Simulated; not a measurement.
TlCl (CsCl type, space group No. 221), r²SCAN+D4 (plane waves, PAW): ε∞ = 4.97, cell volume 56.20 Å³. Infrared-active transverse modes:

```json
[
 {"ω_TO (cm⁻¹)": "49.7", "oscillator strength S_xx (e²/amu)": "0.1370"}
]
```

Task: Compute the static dielectric constant.

Result: Each mode adds (4.921e7/V) S/ω²: 48.63. So ε0 = 53.6.

Task: What LO frequency does the Lyddane–Sachs–Teller relation give?

Result: ω_LO = ω_TO √(ε0/ε∞) = 163 cm⁻¹.

Space group Pm-3m (CsCl type). The cell was relaxed with r²SCAN+D4 under the symmetry of its start; phonons on a q-mesh show no instability. Spin–orbit coupling is left out wherever it is not named.

Potentials: the later of the program's two PAW sets.
